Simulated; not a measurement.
ZrTa:
```
ZrTa
1.0
    4.64804     0.00000     0.00000
    0.00000     3.49961     0.00000
    0.00000     0.00000     4.89364
Ta Zr
2 2
Direct
  0.25000   0.00000   0.80614
  0.75000   0.00000   0.19386
  0.25000   0.50000   0.27638
  0.75000   0.50000   0.72362
```

Relaxed with PBEsol. Special points in fractions of this cell's reciprocal vectors: Γ (0.000, 0.000, 0.000); X (0.500, 0.000, 0.000); S (0.500, 0.500, 0.000); Y (0.000, 0.500, 0.000); Z (0.000, 0.000, 0.500); U (0.500, 0.000, 0.500); R (0.500, 0.500, 0.500); T (0.000, 0.500, 0.500).

### Question
List the band energies nearest the Fermi level at these points for PBEsol (plane waves, PAW).

### Answer
In eV from the Fermi level; about four levels below and three above (degenerate sets whole), none deeper than 8.9 eV; … stands for higher levels left out; points with the same levels are listed once.

| k | below | above |
|---|---|---|
| Γ | -3.36 -3.13 -1.64 -1.41 | 0.64 0.73 0.76 |
| X | -1.40 -1.40 -0.71 -0.71 | 0.40 0.40 0.90 0.90 |
| S | -0.36 -0.36 -0.29 -0.29 | 2.95 2.95 … |
| Y | -1.38 -1.27 -1.12 -0.46 | 0.48 0.92 1.31 |
| Z | -1.02 -0.98 -0.68 -0.31 | 0.39 0.42 1.44 |
| U | -1.01 -1.01 -0.69 -0.69 | 0.33 0.33 1.14 1.14 |
| R | -1.03 -1.03 -1.01 -1.01 | 1.53 1.53 1.55 1.55 |
| T | -1.67 -0.90 -0.87 -0.61 | 0.25 0.57 0.71 |

Space group Pmma. The start of the workflow was typed in or built on a structure type; neither database checked (COD, Materials Project) lists it. Its standing as an ambient phase is unchecked. The cell was relaxed with PBEsol under the symmetry of its start; whether a distortion lowers the energy is not shown. The run is not spin-polarised. Its formation energy is positive at this level, so the cell may be metastable or incomplete. Scalar-relativistic: spin–orbit coupling is off unless named, which matters more the heavier the elements.

Potentials: the earlier of the program's two PAW sets. The files were generated under PBE; for other functionals the program regenerates the frozen cores, and for LDA and PBEsol the local potential too.
